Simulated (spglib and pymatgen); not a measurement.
```
CELL_PARAMETERS angstrom
      5.89185    -3.38802     0.00000
      5.89185     3.38802     0.00000
     -3.80241     0.00000     6.32595
ATOMIC_POSITIONS crystal
  Al 0.55356 0.36284 0.87127
  Al 0.36284 0.55356 0.37127
  Al 0.86526 0.73406 0.88268
  Al 0.73406 0.86526 0.38268
  Se 0.91243 0.09177 0.01142
  Se 0.09177 0.91243 0.51142
  Se 0.24159 0.41443 0.98686
  Se 0.41443 0.24159 0.48686
  Se 0.57155 0.75271 0.99777
  Se 0.75271 0.57155 0.49777
```

Problem. Give the reciprocal lattice vectors (with 2π) and the volume of the Brillouin zone.

Solution. rows in 1/Å:
```
 0.5332  -0.9273   0.3205
 0.5332   0.9273   0.3205
 0.0000   0.0000   0.9932
```

Zone volume 0.9822 Å⁻³.

Problem. Reduce the Γ-centred 8×8×8 Monkhorst–Pack mesh by symmetry and time reversal: how many points are left?

Solution. 150 of 512.

The structure is the DFT-relaxed one (GGA, GGA+U or r2SCAN) of Materials Project entry mp-11674. By spglib and pymatgen, symprec 0.01 Å.
